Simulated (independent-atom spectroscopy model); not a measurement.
Electron-excited X-ray lines of Li₄Ca₂MgSi₂N₆

Material: Li₄Ca₂MgSi₂N₆, density 2.763 g/cm³ (from a DFT-relaxed cell). Calculated thin-foil intensities (RBEB ionisation, xraylib yields and rates) for an ideal detector. Only a fixed set of main lines is modelled (Kα, Kβ; from Sc Lℓ, Lη, Lα, Lβ1-4,6,15, Lγ1-3; from Gd Mα and Mβ, which are rough), and Siegbahn partners within 80 eV are merged at their weighted mean. Lines under 0.5 % are left out.

Input settings:

```yaml
task: "edx"
elements: ["Li", "Ca", "Mg", "Si", "N"]
counts: [4, 2, 1, 2, 6]
density: 2.763   # g/cm^3
beam_energy: 120.0   # keV
range_end: 20   # keV
```

Conditions: 120 keV beam, spectrum up to 20 keV.

```tsv
energy (keV)	assignment	relative intensity
0.392	N Kα1,2	100.0
1.254	Mg Kα1,2	28.2
1.740	Si Kα1,2	62.6
1.836	Si Kβ1,3	1.7
3.690	Ca Kα1,2	71.3
4.013	Ca Kβ1,3	9.0
```

No peak is listed for Li: its lines are not excited, lie outside the range or fall under the cut.
